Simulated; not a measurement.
## Al4W and its competing phases

All numbers below come from an electronic-structure code, DFT PBE, scalar-relativistic, plane waves, PAW. Settings: cutoff 420 eV, Γ-centred meshes spaced at most about 0.3 Å⁻¹, and about 0.25 Å⁻¹ or finer for metals (2π included), Gaussian smearing. No spin polarisation.

Formation energies are uncorrected and refer to the elements' standard structures at the same level.

All energies are static (0 K, no zero-point motion). These runs have no spin–orbit coupling, which can matter for W.

The competitors are the elements and 3 reference phases of this chemical system (from databases or known types: Al2W, Al4W, Al5W), relaxed at the same level; other known phases may be missing.

The candidate was reached from: PbF4 type (I4/mmm).

```
CELL_PARAMETERS angstrom
-2.43760 2.43760 4.24014
2.43760 -2.43760 4.24014
2.43760 2.43760 -4.24014
ATOMIC_POSITIONS crystal
Al 0.69742 0.69742 0.00000
Al 0.50000 0.00000 0.50000
Al 0.00000 0.50000 0.50000
Al 0.30258 0.30258 0.00000
W 0.00000 0.00000 0.00000
```

Question: Into what would it decompose?

Answer: Its formation energy is 0.662 eV/atom. The lowest competing mixture at this composition is this:

```json
{"phase": "W", "space group": "-", "source": "element", "share of atoms": "0.0400", "ΔE_f (eV/atom)": "0.000"}
{"phase": "Al5W", "space group": "P6_322 (No. 182)", "source": "Materials Project", "share of atoms": "0.9600", "ΔE_f (eV/atom)": "-0.154"}
```

The mixture lies at -0.148 eV/atom, and the candidate lies 0.81 eV/atom above it. The candidate matches no cell in the subsets of the Crystallography Open Database and the Materials Project at hand. A phase this far over the hull is unlikely to be made.
